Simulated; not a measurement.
Data:

Bi$_{2}$Te$_{3}$:
```cif
data_Bi2Te3
_chemical_formula_sum 'Bi2 Te3'
_space_group_name_H-M_alt 'P 1'
_space_group_IT_number 1
_cell_length_a 4.40792
_cell_length_b 4.40792
_cell_length_c 11.01377
_cell_angle_alpha 90.000
_cell_angle_beta 90.000
_cell_angle_gamma 120.000
loop_
_space_group_symop_operation_xyz
  'x, y, z'
loop_
_atom_site_label
_atom_site_type_symbol
_atom_site_fract_x
_atom_site_fract_y
_atom_site_fract_z
_atom_site_occupancy
Bi1 Bi 0.33333 0.66667 0.18677 1
Bi2 Bi 0.66667 0.33333 0.81323 1
Te1 Te 0.00000 0.00000 0.00000 1
Te2 Te 0.33333 0.66667 0.65785 1
Te3 Te 0.66667 0.33333 0.34215 1
```

This is the r²SCAN-relaxed structure.

Question: All from the unnamed program at the r²SCAN level (PAW), unless another level is named. Predict the Bader charges.

Answer: Bi +0.80, Te -0.69 to -0.45 e.

Space group P-3m1 (La2O3 or Ni2Al3 type). A made-up cell: these elements were put on the sites of a structure type; neither database checked (COD, Materials Project) lists it. It is not the phase usual at ambient conditions (space group No. 166). The r²SCAN relaxation kept the symmetry of its start; whether a distortion lowers the energy is not shown. Spin–orbit coupling is left out wherever it is not named.

Potentials: the later of the program's two PAW sets.
